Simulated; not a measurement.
Sc3InN (anti-perovskite, Pm-3m), PBEsol in a plane-wave PAW code, all energies at zero smearing, with the estimated change up to a 700 eV cutoff added, with one set of potentials and settings (totals compare only within such a set). Cell of 5 atoms (1 In, 1 N, 3 Sc): -12244.168 eV.

```
element                reference phase  E (eV/atom)
-------  -----------------------------  -----------
In         I4/mmm, 1 atoms in the cell   -5525.4106
N           P2_13, 8 atoms in the cell    -378.4882
Sc       P6_3/mmc, 2 atoms in the cell   -2111.3699
```

Formation energy per atom, worked out: (-12244.168 − 1×(-5525.4106) − 1×(-378.4882) − 3×(-2111.3699))/5 = -1.232 eV/atom (-119 kJ per mol of atoms), at 0 K, without zero-point energy or fitted corrections.

The workflow started from an entry of the Crystallography Open Database (COD). Its standing as an ambient phase is unchecked. The PBEsol relaxation kept the symmetry of its start; its stability against distortions is not shown here. No spin polarisation was allowed. The references are the lowest solids computed at this level, not always the standard phases (solids in place of the gases).

Potentials: the later of the program's two PAW sets.
